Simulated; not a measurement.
ZnSnO$_{3}$ in space group R3c (No. 161; Zn on 6a, Sn on 6a, O on 18b) under volume change, r²SCAN (plane waves, PAW), shape and atoms relaxed at each volume.

```csv
V (Å³/atom),E − E(relaxed) (meV/atom),P (GPa),gap on the k-mesh (eV)
10.229,64.5,22.15,2.61
10.566,…,…,…
10.904,6.4,6.27,2.21
11.241,0.0,0.00,2.00
11.578,5.8,-5.35,1.79
11.915,…,…,…
12.253,46.7,-13.58,1.39
```

### Question
Complete the blanks.

### Answer

- 11.915, E − E(relaxed) (meV/atom): 21.9
- 11.915, P (GPa): -9.86
- 11.915, gap on the k-mesh (eV): 1.59
- 10.566, E − E(relaxed) (meV/atom): 27.1
- 10.566, P (GPa): 13.61
- 10.566, gap on the k-mesh (eV): 2.41

### Question
What does a third-order Birch–Murnaghan fit give for V₀, B₀ and B′?

### Answer
V₀ = 11.24 Å³/atom, B₀ = 191 GPa, B′ = 4.4.

### Question
How does the gap respond to pressure near equilibrium?

### Answer
dE_g/d ln V ≈ -6.8 eV, so dE_g/dP = −(dE_g/d ln V)/B₀ ≈ 36 meV/GPa (for the gap sampled on this mesh).

The cell was relaxed with r²SCAN under the symmetry of its start. Spin–orbit coupling is left out wherever it is not named.

Potentials: the later of the program's two PAW sets.
